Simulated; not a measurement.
K₂NaCuF₆ in space group Fm-3m (No. 225; K on 8c, Na on 4b, Cu on 4a, F on 24e) at seven volumes, DFT-r²SCAN with PAW potentials, atoms relaxed at each in a fixed cubic cell. One row is withheld.

| V (Å³/atom) | P (GPa) | gap on the k-mesh (eV) |
|---|---|---|
| 12.484 | 6.37 | 2.06 |
| 12.895 | 3.85 | 2.05 |
| 13.307 | 1.74 | 2.04 |
| 13.718 | 0.01 | 2.03 |
| 14.130 | -1.41 | 2.02 |
| 14.541 | -2.57 | 2.01 |
| 14.953 | ? | ? |

Question: Fit the shown pressures and predict the withheld one.

Answer: P = (3/2)B₀(x^(7/2) − x^(5/2))[1 + (3/4)(B′ − 4)(x − 1)] with x = (V₀/V)^(2/3). Least squares on the six rows gives V₀ = 13.722 Å³/atom, B₀ = 52.1 GPa, B′ = 5.46. At V = 14.953, x = 0.9443 and P = -3.54 GPa. The run itself gave -3.54 GPa.

Question: Do the same for the gap.

Answer: A parabola in y = ln(V/V₀) gives E_g = 2.03 + (-0.3)y + (0)y² eV; at y = 0.0859 that is 2.00 eV. The run gave 2.01 eV.

The first step of the workflow began from a Materials Project structure, measured or hypothetical; the Crystallography Open Database copy checked does not list it. Its standing as an ambient phase is unchecked. The r²SCAN relaxation kept the symmetry of its start; whether a distortion lowers the energy is not shown. The final state is ferromagnetic, chosen from 3 collinear starts compared on coarse meshes (ties went to the first, and starts can fall back to one state), not a proven ground state. Other orbital occupations within this spin state were not tried. No Hubbard U is applied.

Potentials: the later of the program's two PAW sets.
